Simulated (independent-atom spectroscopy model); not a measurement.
YRh: photoelectron survey

Material: YRh, density 8.054 g/cm³ (from a cell in the Crystallography Open Database). Peak areas are calculated for a homogeneous solid (computed cross sections, dipole angular factors, TPP-2M paths, tabulated binding energies of the elements, no chemical shifts). The TPP-2M gap parameter is set to 0, which shortens the paths if the solid is an insulator. Listed are full shells bound by more than 14 eV, with kinetic energy above 150 eV and area above 1 % of the strongest (a doublet is listed only if both partners pass the cuts on binding and kinetic energy, and then whole if its stronger partner passes 1 %); Auger lines and the 2s levels of N, O and F are left out, and shallow levels are bands in real solids.

Conditions: photon energy 1253.6 eV, 60° between source and analyser.

```
binding energy (eV)  assignment  relative intensity
               23.1     Y 4p3/2                 7.8
               24.4     Y 4p1/2                 4.0
               43.8        Y 4s                 4.1
               47.3    Rh 4p3/2                14.6
               50.5    Rh 4p1/2                 7.5
               81.4       Rh 4s                 6.9
              155.8     Y 3d5/2                49.1
              157.7     Y 3d3/2                33.7
              298.8     Y 3p3/2                51.1
              307.2    Rh 3d5/2               100.0
              310.6     Y 3p1/2                25.8
              311.9    Rh 3d3/2                68.6
              392.0        Y 3s                19.4
              496.5    Rh 3p3/2                63.5
              521.3    Rh 3p1/2                30.7
              628.1       Rh 3s                20.7
```

Q: How do the shares of the listed intensity compare with the atomic fractions?

A: Rh: 61.6 % of the intensity, 50.0 % of the atoms; Y: 38.4 % of the intensity, 50.0 % of the atoms. Subshell cross sections and mean free paths differ from peak to peak.
